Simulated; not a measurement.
Input:

CrGe:
```cif
data_Cr2Ge2
_chemical_formula_sum 'Cr2 Ge2'
_space_group_name_H-M_alt 'P 1'
_space_group_IT_number 1
_cell_length_a 4.24900
_cell_length_b 4.24900
_cell_length_c 2.89158
_cell_angle_alpha 90.000
_cell_angle_beta 90.000
_cell_angle_gamma 90.000
loop_
_space_group_symop_operation_xyz
  'x, y, z'
loop_
_atom_site_label
_atom_site_type_symbol
_atom_site_fract_x
_atom_site_fract_y
_atom_site_fract_z
_atom_site_occupancy
Cr1 Cr 0.00000 0.00000 0.00000 1
Ge1 Ge 0.50000 0.00000 0.50000 1
Cr2 Cr 0.50000 0.50000 0.00000 1
Ge2 Ge 0.00000 0.50000 0.50000 1
```
Starting moments (μB, in the order of the atoms Cr Ge Cr Ge): 1.7 0.0 -1.7 0.0.

This is the PBEsol-relaxed structure.

Question: All from PBEsol in a plane-wave PAW code, unless another level is named. Estimate the electronic character.

Answer: metallic (no gap).

Question: Predict the formation energy from the elements (no fitted shifts).

Answer: 0.17 eV/atom.

Question: Give the density of states at the Fermi level.

Answer: 1.0 states/eV per atom (mean over ±0.08 eV).

Space group P4/mmm (nearly CsCl type). A made-up cell: these elements were put on the sites of a structure type; neither database checked (COD, Materials Project) lists it. Whether it is the stable phase at ambient conditions was not checked. The cell lies within 0.15 Å of space group Pm-3m (CsCl type), so the lower symmetry may be a remainder of the relaxation or due to the spin order. The cell was relaxed with PBEsol under the symmetry of its start, as lowered by the spin order; whether a distortion lowers the energy is not shown. Spin order of the final state: antiferromagnetic, chosen from 4 collinear starts compared on coarse meshes (ties went to the first, and starts can fall back to one state), not a proven ground state. The program gave a warning on the electronic state, which may not be the lowest. The references are the lowest solids computed at this level, not always the standard phases. Spin–orbit coupling is left out wherever it is not named.

Potentials: the later of the program's two PAW sets.
